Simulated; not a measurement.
TiPt₃:
```yaml
crystal:
  lattice:
    - [3.87307, 0.00000, 0.00000]
    - [0.00000, 3.87307, 0.00000]
    - [0.00000, 0.00000, 3.87307]
  atoms:
    - { symbol: Ti, position: [0.00000, 0.00000, 0.00000] }
    - { symbol: Pt, position: [0.00000, 0.50000, 0.50000] }
    - { symbol: Pt, position: [0.50000, 0.00000, 0.50000] }
    - { symbol: Pt, position: [0.50000, 0.50000, 0.00000] }
```

Relaxed with LDA (plane waves, PAW). Indices refer to the conventional cell of Pm-3m, a = 3.8731 Å, b = 3.8731 Å, c = 3.8731 Å, α = 90.00°, β = 90.00°, γ = 90.00°.

**Question.** Simulate the powder diffraction pattern (Cu Kα1, λ = 1.54056 Å; lines above 1 %) up to 2θ = 90°.

**Answer.** Simulated powder pattern, Cu Kα1, λ = 1.54056 Å (kinematic, ideal powder, no thermal factors, no anomalous dispersion; the 30 strongest lines at most, above 1 %, up to 2θ = 90°):

| 2θ (°) | d (Å) | I/Imax (%) | hkl |
|---|---|---|---|
| 22.94 | 3.873 | 17 | (100) |
| 32.67 | 2.739 | 14 | (110) |
| 40.30 | 2.236 | 100 | (111) |
| 46.88 | 1.937 | 49 | (200) |
| 52.81 | 1.732 | 7.9 | (210) |
| 58.31 | 1.581 | 6.0 | (211) |
| 68.46 | 1.369 | 32 | (220) |
| 73.26 | 1.291 | 4.0 | (221)+(300) |
| 77.94 | 1.225 | 2.7 | (310) |
| 82.54 | 1.168 | 39 | (311) |
| 87.09 | 1.118 | 12 | (222) |

Symmetry was held in the LDA relaxation; of distortions, only those at the zone centre were tested. No spin polarisation was allowed. Spin–orbit coupling is left out wherever it is not named.

Potentials: the later of the program's two PAW sets.
